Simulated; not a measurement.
MnGe2N4:
```yaml
crystal:
  lattice:
    - [3.04359, 0.00000, 0.00000]
    - [-1.52179, 2.63582, 0.00000]
    - [0.00000, 0.00000, 40.00000]
  atoms:
    - { symbol: N, position: [0.33333, 0.66667, 0.41272] }
    - { symbol: Ge, position: [0.66667, 0.33333, 0.42817] }
    - { symbol: N, position: [0.66667, 0.33333, 0.47513] }
    - { symbol: Mn, position: [0.00000, 0.00000, 0.50000] }
    - { symbol: N, position: [0.33333, 0.66667, 0.52487] }
    - { symbol: Ge, position: [0.33333, 0.66667, 0.57183] }
    - { symbol: N, position: [0.66667, 0.33333, 0.58728] }
```
The run is spin-polarised; directions of the spins, atom by atom: 0 0 0 ↑ 0 0 0.
Free-standing layer in the xy plane with vacuum along z and no interaction between images.

In-plane strain on the PBE-relaxed layer, atoms relaxed; plane-wave PAW PBE. Band edges on the k-mesh, from the upper vacuum level. Strained cells keep their symmetry and size, so buckling under compression is not allowed; words on stability below refer to the unstrained layer.

```tsv
strain x / y (%)	ΔE (meV/atom)	tension xx (N/m)	tension yy (N/m)	thickness (Å)	VBM (eV)	CBM (eV)
-4 / -4	___	___	___	___	___	___
-2 / -2	14.5	-10.53	-10.53	7.08	-6.26	-5.69
-1 / 0	1.4	-3.89	-1.08	7.01	-6.22	-5.57
0 / 0	0.0	0.00	0.00	6.98	-6.24	-5.53
1 / 0	1.3	3.68	1.03	6.96	-6.22	-5.50
2 / 2	___	___	___	___	___	___
4 / 4	50.5	16.16	16.16	6.81	-6.24	-5.34
```

Question: Some entries are withheld; supply them.

Answer: 
- -4 / -4, ΔE (meV/atom): 60.2
- -4 / -4, tension xx (N/m): -22.77
- -4 / -4, tension yy (N/m): -22.77
- -4 / -4, thickness (Å): 7.19
- -4 / -4, VBM (eV): -6.30
- -4 / -4, CBM (eV): -5.92
- 2 / 2, ΔE (meV/atom): 13.2
- 2 / 2, tension xx (N/m): 8.86
- 2 / 2, tension yy (N/m): 8.86
- 2 / 2, thickness (Å): 6.89
- 2 / 2, VBM (eV): -6.24
- 2 / 2, CBM (eV): -5.41

Space group P-3m1 (MA2Z4 (octahedral core, outer Z over the far inner Z)-type). The layer was typed in or built on a layer type; whether it exists free-standing was not checked. The PBE relaxation kept the symmetry of its start; whether a distortion lowers the energy is not shown. Spin order of the final state: ferromagnetic, which is not the lowest found: on the unstrained layer, a second collinear start in a doubled cell, q = (1 0 0)/2, came out slightly lower (-2003.5832 against -2003.5824 eV/atom, on coarse meshes). All strain rows are for the ferromagnetic order. No Hubbard U is applied. Scalar-relativistic: spin–orbit coupling is off unless named, which matters more the heavier the elements.

Potentials: the later of the program's two PAW sets.

Edges and masses are those of Kohn–Sham bands, whose gap is no quasiparticle gap.
